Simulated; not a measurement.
AlAs (zinc blende, F-43m) at seven volumes, the unnamed program at the PBEsol level (PAW), scaled uniformly. One row is withheld.

```csv
V (Å³/atom),P (GPa)
20.786,8.30
21.471,5.09
22.156,2.34
22.841,-0.01
23.526,?
24.212,-3.72
24.897,-5.17
```

**Question.** Fit the shown pressures and predict the withheld one.

**Answer.** Third-order Birch–Murnaghan: P = (3/2)B₀(x^(7/2) − x^(5/2))[1 + (3/4)(B′ − 4)(x − 1)] with x = (V₀/V)^(2/3). Least squares on the six rows gives V₀ = 22.840 Å³/atom, B₀ = 72.08 GPa, B′ = 4.26. At V = 23.526, x = 0.9805 and P = -2.00 GPa. The run itself gave -2.01 GPa.

The cell was relaxed with PBEsol under the symmetry of its start.

Potentials: the earlier of the program's two PAW sets. The files were generated under PBE; for other functionals the program regenerates the frozen cores, and for LDA and PBEsol the local potential too.
